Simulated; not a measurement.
KInO₂:
```
CELL_PARAMETERS angstrom
      1.67985     0.96986     6.16239
     -1.67985     0.96986     6.16239
      0.00000    -1.93972     6.16239
ATOMIC_POSITIONS crystal
  K  0.50000 0.50000 0.50000
  In 0.00000 0.00000 0.00000
  O  0.27108 0.27108 0.27108
  O  0.72892 0.72892 0.72892
```

Relaxed with PBE.

### Question
Which orbitals make up the states near the band edges in DFT-PBE with PAW potentials?

### Answer
Top 1 eV of the valence band: O 2p 94 %. Bottom 1 eV of the conduction band: K 4s 30 %, O 2p 25 %, In 5s 21 %, O 2s 19 %. Projections are on Löwdin-orthogonalised atomic valence shells; empty p or d shells of many metals are not among them.

### Question
Tabulate the density of states.

### Answer
States/eV per cell of 4 atoms, in 0.25 eV bins, energy from the valence-band maximum.

```csv
E (eV),total,O 2p,In 5s,In 5p
-7.85,0.00,0.00,0.00,0.00
-7.60,0.00,0.00,0.00,0.00
-7.35,0.00,0.00,0.00,0.00
-7.10,0.00,0.00,0.00,0.00
-6.85,0.00,0.00,0.00,0.00
-6.60,0.00,0.00,0.00,0.00
-6.35,0.00,0.00,0.00,0.00
-6.10,0.00,0.00,0.00,0.00
-5.85,0.00,0.00,0.00,0.00
-5.60,0.00,0.00,0.00,0.00
-5.35,0.00,0.00,0.00,0.00
-5.10,0.00,0.00,0.00,0.00
-4.85,0.00,0.00,0.00,0.00
-4.60,0.00,0.00,0.00,0.00
-4.35,0.11,0.07,0.04,0.00
-4.10,4.06,2.42,1.38,0.05
-3.85,1.70,0.99,0.50,0.05
-3.60,1.09,0.63,0.29,0.03
-3.35,0.93,0.55,0.24,0.02
-3.10,0.71,0.50,0.03,0.14
-2.85,1.55,1.13,0.01,0.34
-2.60,2.16,1.62,0.01,0.43
-2.35,1.65,1.28,0.01,0.28
-2.10,1.82,1.46,0.02,0.26
-1.85,2.40,1.98,0.02,0.30
-1.60,3.14,2.66,0.01,0.36
-1.35,3.41,2.96,0.01,0.29
-1.10,3.30,2.92,0.01,0.21
-0.85,2.20,1.98,0.00,0.11
-0.60,1.71,1.57,0.00,0.05
-0.35,8.62,8.11,0.01,0.06
-0.10,7.45,7.10,0.00,0.03
0.15,0.00,0.00,0.00,0.00
0.40,0.00,0.00,0.00,0.00
0.65,0.00,0.00,0.00,0.00
0.90,0.00,0.00,0.00,0.00
1.15,0.00,0.00,0.00,0.00
1.40,0.00,0.00,0.00,0.00
1.65,0.00,0.00,0.00,0.00
1.90,0.00,0.00,0.00,0.00
2.15,0.01,0.00,0.00,0.00
2.40,0.05,0.01,0.01,0.00
2.65,0.08,0.02,0.02,0.00
2.90,0.12,0.03,0.03,0.00
3.15,0.19,0.06,0.05,0.00
3.40,0.25,0.08,0.07,0.01
3.65,0.28,0.09,0.08,0.01
3.90,0.32,0.11,0.09,0.02
4.15,0.36,0.13,0.11,0.02
4.40,0.41,0.15,0.13,0.03
4.65,0.47,0.17,0.15,0.04
4.90,0.56,0.20,0.19,0.04
5.15,0.73,0.25,0.26,0.07
5.40,1.09,0.36,0.41,0.11
5.65,1.62,0.48,0.63,0.17
5.90,2.06,0.47,0.61,0.33
6.15,2.92,0.45,0.53,0.53
6.40,2.33,0.21,0.15,0.60
6.65,1.86,0.13,0.05,0.50
6.90,1.79,0.10,0.07,0.53
```

Space group R-3m. The first step of the workflow began from a Materials Project structure, measured or hypothetical; the Crystallography Open Database copy checked does not list it. Whether it is the stable phase at ambient conditions was not checked. Symmetry was held in the PBE relaxation; its stability against distortions is not shown here. Spin–orbit coupling is left out wherever it is not named.

Potentials: the later of the program's two PAW sets.
